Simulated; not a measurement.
# Stress against strain in RbLuO$_{2}$

```
CELL_PARAMETERS angstrom
1.70000 0.98150 6.38333
-1.70000 0.98150 6.38333
0.00000 -1.96299 6.38333
ATOMIC_POSITIONS crystal
Rb 0.00000 0.00000 0.00000
Lu 0.50000 0.50000 0.50000
O 0.22300 0.22300 0.22300
O 0.77700 0.77700 0.77700
```

Atoms are numbered in the order listed.

The conventional cell has a = 3.400 Å, b = 3.400 Å, c = 19.150 Å, α = 90.00°, β = 90.00°, γ = 120.00°. Rb (atom 1) is surrounded by 6 O at 2.88 Å. Around Lu (atom 2) lie 6 O at 2.24 Å. Around O (atom 3) lie 3 Lu at 2.24 Å.

The cell is COD entry 1528053, as deposited and not checked against the literature; nothing was relaxed.

No spin–orbit coupling, which matters for the heavy atoms here.

Computed with an electronic-structure code, DFT, PBEsol, all-electron LAPW, scalar-relativistic.

The runs use a Γ-centred 10×10×10 k mesh, Fermi–Dirac smearing of 0.03 eV, basis error target 1 meV/atom, no spin polarisation.

The strain is applied along the Cartesian axes of the cell as listed (the other components stay zero). Fractional coordinates are held (clamped ions).

σ is the change of stress from the unstrained cell, whose pressure is 0.99 GPa (positive in compression); in σ tension is positive, so slopes are stress–strain coefficients at that pressure.

Only quantities that a quadratic follows smoothly over the whole series are listed; rougher ones are left out.

| εxx = εyy | σzz (GPa) | σxx (GPa) |
| --- | --- | --- |
| -0.0200 | -2.62 | -6.47 |
| 0.0000 | 0.00 | 0.00 |
| 0.0100 | 1.10 | 2.80 |
| 0.0200 | 2.08 | 5.34 |

Fit the series and read off the stiffness at zero strain.

Least-squares fits y = p0 + p1 x + p2 x² to the rows give σzz (GPa): p1 = 117, p2 = -670; σxx (GPa): p1 = 295, p2 = -1400. So C13 + C23 = 117 GPa and C11 + C12 = 295 GPa, for these axes.

One run, at εxx = εyy = -0.0100, is withheld. Predict its row.

The fits give -1.24, -3.10; the run gave -1.24, -3.08.

Time and hardware: 5 timed runs behind this (inputs of 4 atoms) took 2.2 to 4.3 min of wall time each (median 3.4 min), on one thread of AMD EPYC 7R43 (Zen 3) or Arm Neoverse V1. Launch command: `dft run input.yaml --threads 1 --pin off --max-ram 4096MiB --backend cpu --events-out ev --progress --plain --runs-dir out`. The hosts were shared with other jobs. The program was a development build.
